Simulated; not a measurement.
Ge3N4 in space group P6_3/m (No. 176; Ge on 6h, N on 2c, N on 6h) at seven volumes, PBE (plane waves, PAW), shape and atoms relaxed at each. One row is withheld.

```csv
V (Å³/atom),P (GPa),gap on the k-mesh (eV)
11.585,19.80,2.82
11.967,12.20,2.49
12.349,5.64,2.16
12.731,0.00,1.82
13.113,-4.83,1.50
13.495,-8.95,1.17
13.877,?,?
```

Q: Fit the shown pressures and predict the withheld one.

A: Third-order Birch–Murnaghan: P = (3/2)B₀(x^(7/2) − x^(5/2))[1 + (3/4)(B′ − 4)(x − 1)] with x = (V₀/V)^(2/3). Least squares on the six rows gives V₀ = 12.732 Å³/atom, B₀ = 173.3 GPa, B′ = 4.05. At V = 13.877, x = 0.9442 and P = -12.54 GPa. The run itself gave -12.45 GPa.

Q: Do the same for the gap.

A: A parabola in y = ln(V/V₀) gives E_g = 1.83 + (-11.0)y + (-5)y² eV; at y = 0.0861 that is 0.84 eV. The run gave 0.86 eV.

The PBE relaxation kept the symmetry of its start. Spin–orbit coupling is left out wherever it is not named.

Potentials: the later of the program's two PAW sets.
